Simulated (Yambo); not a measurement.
```xyz
6
Lattice="3.1546 0.0000 0.0000 -1.5773 2.7320 0.0000 0.0000 0.0000 28.2000" Properties=species:S:1:pos:R:3 pbc="T T T"
S      0.0000     1.8213    -4.6050
S      0.0000     1.8213    -1.4527
S      1.5773     0.9107     1.4728
S      1.5773     0.9107     4.6050
Mo     0.0000     1.8213     3.0380
W      1.5773     0.9107    -3.0280
```

Response from Yambo on PBE (pw.x of Quantum ESPRESSO, ONCV potentials, no spin-orbit coupling) bands: 18×18×1 mesh, 71 bands, 2 Ry local-field block, 0.2 eV broadening.

**Question.** Give the static in-plane polarisability without and with local fields.

**Answer.** 
| field along | α(0), independent particles (Å) | α(0), RPA with local fields (Å) | screening length 2πα (Å) |
|---|---|---|---|
| x | 13.8 | 13.2 | 82.9 |
Electronic (clamped-ion) response only. Spin-orbit coupling, left out here, changes gap and response of such heavy elements. Convergence of the RPA response with its 18×18×1 mesh was not tested.

Geometry relaxed with PBE+D3(BJ).
